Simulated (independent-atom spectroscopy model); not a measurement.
**X-ray reflectivity of TiSi₂ / Pd / Nb / TiO₂ / Al₂O₃**

Simulated: specular X-ray reflectivity by Parratt recursion with Névot-Croce roughness and Henke factors; no beam divergence or background; θ is the grazing angle of incidence, not 2θ. Photon energy 10000 eV; layers from the top.

```tsv
layer	density (g/cm³)	thickness (nm)	roughness of its top (nm)
TiSi₂	3.61	10.1	0.81
Pd	11.95	4.76	0.61
Nb	8.39	55.4	0.25
TiO₂	3.73	9.43	0.94
Al₂O₃	3.95	substrate	0.86
```

```csv
θ (°),log₁₀ R
0.06,-0.01
0.07,-0.01
0.08,-0.01
0.09,-0.01
0.1,-0.01
0.11,-0.02
0.12,-0.02
0.13,-0.02
0.14,-0.02
0.15,-0.02
0.16,-0.03
0.17,-0.03
0.18,-0.03
0.19,-0.04
0.2,-0.04
0.21,-0.05
0.22,-0.05
0.23,-0.06
0.24,-0.07
0.25,-0.08
0.26,-0.10
0.27,-0.12
0.28,-0.14
0.29,-0.18
0.3,-0.22
0.31,-0.28
0.32,-0.42
0.33,-0.53
0.34,-0.65
0.35,-0.61
0.36,-0.76
0.37,-0.71
0.38,-0.66
0.39,-0.80
0.4,-0.83
0.41,-0.75
0.42,-0.80
0.43,-0.96
0.44,-0.98
0.45,-0.93
```

The reflectivity stays below one half from 0.32° on. Away from its ends the grid shows 4 minima deeper than 0.02 in log₁₀ R, and log₁₀ R is -0.9 at 0.45°.
